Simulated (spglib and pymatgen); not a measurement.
Space group C2/m (No. 12); a = 13.007 Å, b = 3.859 Å, c = 4.019 Å, α = 90.00°, β = 90.84°, γ = 90.00°

```csv
atom,site,symmetry,x,y,z
Nb,4i,m,0.1465,0.0000,0.0681
O,4i,m,0.1490,0.0000,0.5156
O,2a,2/m,0.0000,0.0000,0.0000
O,4i,m,0.1851,0.5000,0.0054
```

Expand the sites to the full conventional cell.

14 atoms, in fractional coordinates:

| atom | x | y | z |
|---|---|---|---|
| Nb | 0.1465 | 0.0000 | 0.0681 |
| Nb | 0.3535 | 0.5000 | 0.9319 |
| Nb | 0.6465 | 0.5000 | 0.0681 |
| Nb | 0.8535 | 0.0000 | 0.9319 |
| O | 0.1490 | 0.0000 | 0.5156 |
| O | 0.3510 | 0.5000 | 0.4844 |
| O | 0.6490 | 0.5000 | 0.5156 |
| O | 0.8510 | 0.0000 | 0.4844 |
| O | 0.0000 | 0.0000 | 0.0000 |
| O | 0.5000 | 0.5000 | 0.0000 |
| O | 0.1851 | 0.5000 | 0.0054 |
| O | 0.3149 | 0.0000 | 0.9946 |
| O | 0.6851 | 0.0000 | 0.0054 |
| O | 0.8149 | 0.5000 | 0.9946 |

Coordinates from mp-1595 of the Materials Project (computed, not measured). Analysis: spglib and pymatgen, 0.01 Å.
